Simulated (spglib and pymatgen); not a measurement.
# RbBr: a form to analyse

Space group Pm-3m (No. 221); a = 4.126 Å, b = 4.126 Å, c = 4.126 Å, α = 90.00°, β = 90.00°, γ = 90.00°

| atom | site | symmetry | x | y | z |
|---|---|---|---|---|---|
| Rb | 1a | m-3m | 0.0000 | 0.0000 | 0.0000 |
| Br | 1b | m-3m | 0.5000 | 0.5000 | 0.5000 |

Task: Treat the ions as point charges Rb +1, Br -1: what are the Madelung potentials and the lattice sum per formula unit?

Result: Ewald energy -7.10 eV per RbBr (-685 kJ/mol). Potentials: Rb (1a) -7.10 V, Br (1b) 7.10 V (zero of potential: the cell average). This is the point-charge term alone, without repulsion, polarisation or covalency.

Coordinates from mp-23303 of the Materials Project (computed, not measured). (spglib and pymatgen; tolerance 0.01 Å.)
